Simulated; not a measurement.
SiO2 (space group I4/mmm)

```xyz
12
Lattice="-4.4858 4.4858 2.6254 4.4858 -4.4858 2.6254 4.4858 4.4858 -2.6254" Properties=species:S:1:pos:R:3 pbc="T T T"
Si     1.5872     1.5872     0.0000
Si     2.8986     2.8986     2.6254
Si     2.8986    -2.8986     2.6254
Si    -2.8986     2.8986     2.6254
O      2.2429     2.2429     1.3127
O     -2.2429     2.2429     1.3127
O      2.2429     2.2429    -1.3127
O      2.2429    -2.2429     1.3127
O      1.8789     0.0000     0.0000
O      7.0927     0.0000     0.0000
O      0.0000     1.8789     0.0000
O      0.0000     7.0927     0.0000
```

This relaxed cell (volume V₀) is scaled evenly in all directions, its shape held. The atoms relax within the cell's symmetry.

The numbers are results of PBEsol (plane waves to 420 eV, PAW, scalar-relativistic), not measurements. k mesh 6×6×6 (Γ-centred), Fermi-Dirac smearing 0.05 eV. Compression counts positive. SiO2 was relaxed with its symmetry unable to fall. This structure of SiO2 comes from the Materials Project and wasn't matched to a measured cell, so whether it has been observed is unchecked; the measured ambient cells at hand have space group No. 92 or 136 or 152 or 180.

```json
[
 {"V/V₀": "0.840", "P (GPa)": "30.5"},
 {"V/V₀": "0.867", "P (GPa)": "24.0"},
 {"V/V₀": "0.893", "P (GPa)": "18.1"},
 {"V/V₀": "0.920", "P (GPa)": "12.8"},
 {"V/V₀": "0.947", "P (GPa)": "…"},
 {"V/V₀": "0.973", "P (GPa)": "3.8"},
 {"V/V₀": "1.000", "P (GPa)": "0.0"},
 {"V/V₀": "1.027", "P (GPa)": "-3.4"},
 {"V/V₀": "1.053", "P (GPa)": "-6.3"},
 {"V/V₀": "1.080", "P (GPa)": "-8.9"},
 {"V/V₀": "1.107", "P (GPa)": "-11.2"},
 {"V/V₀": "1.133", "P (GPa)": "-13.3"},
 {"V/V₀": "1.160", "P (GPa)": "…"}
]
```

**Question.** Complete the blanks.

**Answer.** 
- 0.947, P (GPa): 8.0
- 1.160, P (GPa): -15.0

(Under strain, the slope of the energy per volume gives the stress and its curvature an elastic modulus.)
